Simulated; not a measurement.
Input file for the program:

Input:
```yaml
crystal:
  lattice:
    - [2.8319067744, 0.0, 0.0]
    - [-1.4159533872, 2.4525032077, 0.0]
    - [0.0, 0.0, 5.1914651356]
  atoms:
    - { symbol: Nb, position: [0.3333333333, 0.6666666667, 0.25] }
    - { symbol: Nb, position: [0.6666666667, 0.3333333333, 0.75] }
kpoints:
  mp_grid: { grid: [17, 17, 8] }
  band_path:
    path:
      - [[0.0, 0.0, 0.0], [0.5, 0.0, 0.0], [0.3333333333, 0.3333333333, 0.0], [0.0, 0.0, 0.0], [0.0, 0.0, 0.5], [0.5, 0.0, 0.5], [0.3333333333, 0.3333333333, 0.5], [0.0, 0.0, 0.5]]  # Γ-M-K-Γ-A-L-H-A
      - [[0.5, 0.0, 0.5], [0.5, 0.0, 0.0]]  # L-M
      - [[0.3333333333, 0.3333333333, 0.5], [0.3333333333, 0.3333333333, 0.0]]  # H-K
    npoints: 12
basis: { xc_grid: 2 }
hamiltonian:
  xc: pbesol
  pseudopotentials: { paw: { folder: ./paw }, kind: paw }
scf:
  n_extra_bands: 8
  convergence: { dr2_threshold: 0.0000000001 }
  occupations: { method: gaussian, width: 0.1 }
checkpoint: { write: metal.run }
output:
  forces: true
  stress: true
  eigenvalues: true
  cutoff_correction: 700 eV
  dos:
    e_range: [-15.0, 12.0]
    de: 0.05
    nscf_kmesh: { grid: [25, 25, 12] }
    projected: { site_lists: { cell: [Nb] } }
```

Output (shortened):

```
Pseudopotential: Nb, paw, valence charge 13
Functional definition: PBEsol
Crystal: 2 atoms, lattice volume = 36.056 Å³
Basis set: ecut = 420 eV, 701 PW (Γ), exchange–correlation on 40×40×72 points (8 copies of the dense FFT grid, shifted against one another)
Bands: 21, of which v1, the nominal top of the filled ones, is band 13 counted from 1 (12 counted from 0)
Symmetry: 24 space group operations
Space group: P63/mmc (ITA 194), of the structure as read, at distance tolerance 3.3e-5 Å
k-points: 165 of 2312
SCF iter   1: F=—  HF=-8991.325659 eV  |F-HF|=—  |Δ(HF+E_count)|=         —  Δρ=8.00e-2  dr2=2.47e0  ethr=3.10e-3  ⟨swp⟩=5.1  Hψ=14526  notcnv=0  defer=49
preconditioner: auto → Kerker (q_TF=auto, 2.584 Å⁻¹)
SCF iter   2: F=—  HF=-8990.665871 eV  |F-HF|=—  |Δ(HF+E_count)|=   6.60e-1  Δρ=4.82e-2  dr2=8.52e-1  ethr=3.10e-3  ⟨swp⟩=2.9  Hψ=7233  notcnv=0  defer=245
SCF iter   3: F=—  HF=-8990.349545 eV  |F-HF|=—  |Δ(HF+E_count)|=   3.16e-1  Δρ=5.27e-3  dr2=4.77e-3  ethr=3.10e-3  ⟨swp⟩=3.0  Hψ=6400  notcnv=0  defer=245
SCF iter   4: F=—  HF=-8990.349707 eV  |F-HF|=—  |Δ(HF+E_count)|=   1.63e-4  Δρ=6.71e-4  dr2=1.20e-4  ethr=1.83e-5  ⟨swp⟩=1.9  Hψ=5079  notcnv=0  defer=245
SCF iter   5: F=—  HF=-8990.349709 eV  |F-HF|=—  |Δ(HF+E_count)|=   1.90e-6  Δρ=1.35e-4  dr2=4.49e-6  ethr=4.60e-7  ⟨swp⟩=2.3  Hψ=4299  notcnv=0  defer=245
SCF iter   6: F=—  HF=-8990.349716 eV  |F-HF|=—  |Δ(HF+E_count)|=   7.09e-6  Δρ=2.12e-5  dr2=1.32e-7  ethr=1.73e-8  ⟨swp⟩=2.3  Hψ=4539  notcnv=0  defer=245
SCF iter   7: F=—  HF=-8990.349716 eV  |F-HF|=—  |Δ(HF+E_count)|=   5.03e-7  Δρ=2.71e-6  dr2=1.75e-9  ethr=5.06e-10  ⟨swp⟩=2.1  Hψ=4112  notcnv=0  defer=245
SCF iter   8: F=-8990.349716 eV  HF=-8990.349716 eV  |F-HF|=3.09e-11  |Δ(HF+E_count)|=  2.07e-10  Δρ=4.35e-7  dr2=5.61e-11  ethr=1.00e-12  ⟨swp⟩=9.9  Hψ=14510  notcnv=0
SCF 1 converged in 8 iterations: F = -8990.349716 eV  dr2 = 5.61e-11
NSCF: frozen V_eff on 111 k-points
NSCF: frozen V_eff on 455 k-points
SCF converged after 8 iterations
Free energy (F): -8990.349716 eV
Harris-Foulkes:  -8990.349716 eV  (|F-HF|=3.09e-11)
Internal energy: -8990.335028 eV  (E = F + TS)
E sigma→0 (E₀):  -8990.342372 eV
Entropy (-TS):   -0.014687 eV (-7.344 meV/atom)
Estimated correction to a cutoff of 700 eV: -0.000664 eV
Fermi energy:    18.009733 eV
--- Per-component energies (eV) ---
  E_band       = -136.391185
  E_kinetic    = 747.940541
  E_local      = -1310.459289  (includes V_loc(G=0)·N_el)
  E_nonlocal   = 193.834100
  E_hartree    = 435.623155
  E_xc         = -329.636736
  E_vxc        = -400.673079  (∫ρ·V_xc dr)
  E_paw        = -6053.140322  (= ΣΔE_a)
  E_vpaw       = -238.280123  (= ΣTr[D̂ρ^β])
  E_aug_tail   = 0.000076  (compensation charges beyond the density's cutoff)
  E_ewald      = -2674.873973
  E_core_change = 0.377419  (= ΣΔE_core)
  E_smearing   = -0.014687  (= −TS)
  E_closure    =  0.000000  (closes the sum)
  Σ components = -8990.349716   (vs F -8990.349716, Δ=0.00e0)
  [band-id]    e_kinetic+e_local+e_nonlocal+2·e_hartree+e_vxc+e_vpaw+e_augmentation_tail = -136.391464   (vs E_band -136.391185, Δ=-2.79e-4)
--- Forces (eV/Å), atoms counted from 1 ---
  atom   1  Nb     0.00000000     0.00000000     0.00000000
  atom   2  Nb     0.00000000     0.00000000     0.00000000
  max |Σ_I F_I| component: 4.63e-18 eV/Å
--- Stress (GPa, compression-positive) ---
        0.003440       0.000000       0.000000
        0.000000       0.003440       0.000000
        0.000000       0.000000       0.001706
  P = ⅓ Tr σ = 0.0029 GPa (0.029 kbar)
--- Band table (eV; the first three rows and the last of 165) ---
  k-point 0: bands = ["-36.5875", "-36.4447", "-13.1606", "-12.1254", "-11.8717", "-11.8717", "-11.7810", "-11.7810", "11.7255", "14.0116", "16.9328", "18.3142", "18.3142", "18.5146", "18.7720", "18.7720", "20.6857", "20.6857", "22.4513", "22.4513", "27.4830"]…
  k-point 1: bands = ["-36.5822", "-36.4502", "-13.1234", "-12.1674", "-11.8682", "-11.8682", "-11.7844", "-11.7844", "11.8554", "14.0060", "16.8853", "18.2449", "18.3039", "18.3039", "18.7301", "18.7301", "20.7888", "20.7888", "22.4274", "22.4274", "27.8825"]…
  k-point 2: bands = ["-36.5669", "-36.4659", "-13.0168", "-12.2856", "-11.8585", "-11.8585", "-11.7943", "-11.7943", "12.2239", "13.9553", "16.7691", "17.6240", "18.2914", "18.2914", "18.6228", "18.6228", "21.0652", "21.0652", "22.3340", "22.3340", "28.8804"]…
  k-point 164: bands = ["-36.2492", "-36.2492", "-13.0041", "-13.0041", "-12.7928", "-12.7928", "-12.2665", "-12.2665", "15.6153", "15.6153", "16.3186", "16.3186", "17.5930", "17.5930", "19.2350", "19.2350", "22.4654", "22.4654", "27.2949", "27.2949", "29.2318"]
```

Cost: very roughly 40 core-seconds on shared cores.

Space group P6_3/mmc (hcp (Mg type)). The start of the workflow was typed in or built on a structure type; the Crystallography Open Database copy checked does not list it. It is not the phase usual at ambient conditions (space group No. 229). The cell was relaxed with PBEsol under the symmetry of its start; its stability against distortions is not shown here. No spin polarisation was allowed. Scalar-relativistic: spin–orbit coupling is off unless named, which matters more the heavier the elements.

Potentials: the earlier of the program's two PAW sets. The files were generated under PBE; for other functionals the program regenerates the frozen cores, and for LDA and PBEsol the local potential too.

The program is a plane-wave DFT code.
